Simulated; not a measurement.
As:
```yaml
crystal:
  lattice:
    - [5.72527, 0.00000, 0.00000]
    - [0.00000, 5.72527, 0.00000]
    - [0.00000, 0.00000, 32.00000]
  atoms:
    - { symbol: As, position: [0.00000, 0.00000, 0.50000] }
    - { symbol: As, position: [0.50000, 0.50000, 0.50000] }
    - { symbol: As, position: [0.15246, 0.65246, 0.54186] }
    - { symbol: As, position: [0.84754, 0.34754, 0.54186] }
    - { symbol: As, position: [0.34754, 0.15246, 0.45814] }
    - { symbol: As, position: [0.65246, 0.84754, 0.45814] }
```
Free-standing layer in the xy plane with vacuum along z and no interaction between images.

Relaxed with PBE.

**Question.** All from PBE (plane waves, PAW), unless another level is named. Give the electronic character.

**Answer.** metallic.

**Question.** What about the work function?

**Answer.** 4.22 eV.

**Question.** And the gap with spin–orbit coupling?

**Answer.** none.

Space group P-42_1m. The layer was typed in or built on a layer type; whether it exists free-standing was not checked. The cell was relaxed with PBE under the symmetry of its start; whether a distortion lowers the energy is not shown. Spin–orbit coupling is left out wherever it is not named.

Potentials: the later of the program's two PAW sets.
